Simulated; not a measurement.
In PBEsol in a plane-wave PAW code, C in the hexagonal phase (P6_122; C on 6b) relaxes to a = 3.556 Å, c = 3.357 Å.

The Kohn–Sham gap is 3.99 eV (indirect). The valence maximum lies on the L–M line, 8 % of the way from L and the conduction minimum on the Γ–A line, 39 % of the way from Γ (2 equivalent valleys). The screened hybrid HSE06 puts the gap at 5.39 eV. The electron mass is 0.29, 5.5, 5.5 mₑ (principal values).

The bulk modulus is 401 GPa. The relaxed-ion elastic constants in GPa are C11 = 930, C12 = 186, C13 = 133, C33 = 861, C44 = 500. The elastic constants imply a Debye temperature near 2030 K. Perturbation theory gives ε∞ = 5.27 (xx = yy), 5.41 (zz). The phonon dispersion is stable (no imaginary branch). The highest mode at Γ lies at 1226 cm⁻¹.

The start of the workflow was typed in or built on a structure type; neither database checked (COD, Materials Project) lists it. It is not the phase usual at ambient conditions (space group No. 194, 227). The cell was relaxed with PBEsol under the symmetry of its start.

Potentials: the earlier of the program's two PAW sets. The files were generated under PBE; for other functionals the program regenerates the frozen cores, and for LDA and PBEsol the local potential too.
